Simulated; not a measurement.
# AlB2-type LuSi₂

Method: HSE06, scalar-relativistic; no spin polarisation; PAW, 420 eV, 6×6×6 k-mesh, Gaussian smearing of 0.05 eV; PAW files: the program's generated set soft_2.

```cif
data_structure
_symmetry_space_group_name_H-M 'P6/mmm'
_symmetry_Int_Tables_number 191
_cell_length_a 4.0129
_cell_length_b 4.0129
_cell_length_c 3.9279
_cell_angle_alpha 90.000
_cell_angle_beta 90.000
_cell_angle_gamma 120.000
_cell_volume 54.78
loop_
_atom_site_label
_atom_site_type_symbol
_atom_site_symmetry_multiplicity
_atom_site_Wyckoff_symbol
_atom_site_fract_x
_atom_site_fract_y
_atom_site_fract_z
_atom_site_occupancy
Lu1 Lu 1 a 0.00000 0.00000 0.00000 1
Si1 Si 2 d 0.33333 0.66667 0.50000 1
```

The Crystallography Open Database holds a cell of this formula and space group, from which this one stands far in volume, proportions or bonds. The database's entry of this formula in the relaxed cell's space group, P6/mmm, has axes of 3.750 × 3.750 × 4.050 Å and 16.44 Å³/atom (1967), the relaxed one 4.013 × 4.013 × 3.928 Å and 18.26.

The cell above was scaled in volume, and shape and atoms were relaxed at each volume within its symmetry. Energies are counted from the cell above.

The volume is at zero pressure for this level.

```
V (Å³/atom)  ΔE (meV/atom)  P (GPa)
      17.53              ?        ?
      17.89            2.0      1.8
      18.26            0.0      0.0
      18.62            2.1     -1.8
      18.99            8.1     -3.4
```

(1) Fill in the withheld row.

(2) Can a bulk modulus be trusted from these points?

Answers:

(1) ΔE (meV/atom): 7.6, P (GPa): 3.5.

(2) No. The energies are smooth (scatter 0.02 meV/atom), but the fit's B0′ of -3.5 is out of the usual range: the curve is too flat or too lopsided over this range, or mesh noise enters, and a third-order form can't fix it.

For elements this heavy, spin–orbit coupling would shift levels and gaps; it isn't included here. The cell is a metal with an odd number of electrons, and spin polarisation wasn't tried. Pressures of hybrids are less tightly converged. For a metal under a hybrid functional this mesh is coarse.

Wall time of the runs with 3 atoms in the input, where recorded: HSE06 fixed-volume relaxation (4 runs), 41 to 92 s each; HSE06 single point, 3 min. They ran on 4 threads of AMD EPYC 7R43 (Zen 3). Launch command: `dft run input.yaml --threads 4 --pin off --max-ram 8192MiB --backend cpu --events-out ev --progress --plain --runs-dir out`. The times give a sense of scale, and aren't a controlled comparison. The hosts were shared with other jobs. The program was a development build.
